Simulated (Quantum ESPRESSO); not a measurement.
Field gradients of Cs$_{2}$NaAlF$_{6}$ from the PAW reconstruction of the field gradient on a scalar-relativistic PBE ground state (a modified build of Quantum ESPRESSO, JTH datasets), 30 Ha, k-mesh 5×5×5 through Γ:

```xyz
10
Lattice="0.0000 4.3751 4.3751 4.3751 0.0000 4.3751 4.3751 4.3751 0.0000" Properties=species:S:1:pos:R:3 pbc="T T T"
Cs     6.5627     6.5627     6.5627
Cs     2.1876     2.1876     2.1876
Na     4.3751     4.3751     4.3751
Al     0.0000     0.0000     0.0000
F      1.8621     4.3751     4.3751
F      6.8881     4.3751     4.3751
F      4.3751     1.8621     4.3751
F      4.3751     6.8881     4.3751
F      4.3751     4.3751     1.8621
F      4.3751     4.3751     6.8881
```
The geometry is a computed Materials Project entry, not a measured one. It is Cs2NaAlF6 in Fm-3m; whether this form has been observed was not checked. Stability against distortions was not tested.

Vzz is the sum of three terms, each taken along its main axis: the smooth valence density, the ions (nucleus and frozen core) with the augmentation charges of all other spheres, and the all-electron minus smooth density in the atom's own sphere. The split hangs on the datasets.  Cores are frozen. Against all-electron runs on small test molecules, this scheme's |Vzz| missed by −6 to +4 % (−29 % in KF) on F.

```csv
site,smooth valence density,ions and other spheres,own sphere,Vzz (a.u.)
"F (atoms 5, 6, 7, 8, 9, 10)",-0.071,0.203,…,…
```

Question: Fill in the missing entries.

Answer: 
- F (atoms 5, 6, 7, 8, 9, 10), own sphere: 0.651
- F (atoms 5, 6, 7, 8, 9, 10), Vzz (a.u.): 0.784
